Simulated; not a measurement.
Fe (bcc (W type), Im-3m) at seven volumes, PBEsol (plane waves, PAW), scaled uniformly. One row is withheld.

```tsv
V (Å³/atom)	P (GPa)
9.833	?
10.158	16.79
10.482	7.78
10.806	0.03
11.130	-6.09
11.454	-10.86
11.779	-15.29
```

Task: Fit the shown pressures and predict the withheld one.

Result: P = (3/2)B₀(x^(7/2) − x^(5/2))[1 + (3/4)(B′ − 4)(x − 1)] with x = (V₀/V)^(2/3). Least squares on the six rows gives V₀ = 10.813 Å³/atom, B₀ = 226 GPa, B′ = 5.60. At V = 9.833, x = 1.0654 and P = 28.01 GPa. The run itself gave 27.35 GPa.

The PBEsol relaxation kept the symmetry of its start. Magnetic state: ferromagnetic, chosen from 3 collinear starts compared on coarse meshes (ties went to the first, and starts can fall back to one state), not a proven ground state. Textbook magnetic order: ferromagnetic.

Potentials: the earlier of the program's two PAW sets. The files were generated under PBE; for other functionals the program regenerates the frozen cores, and for LDA and PBEsol the local potential too.
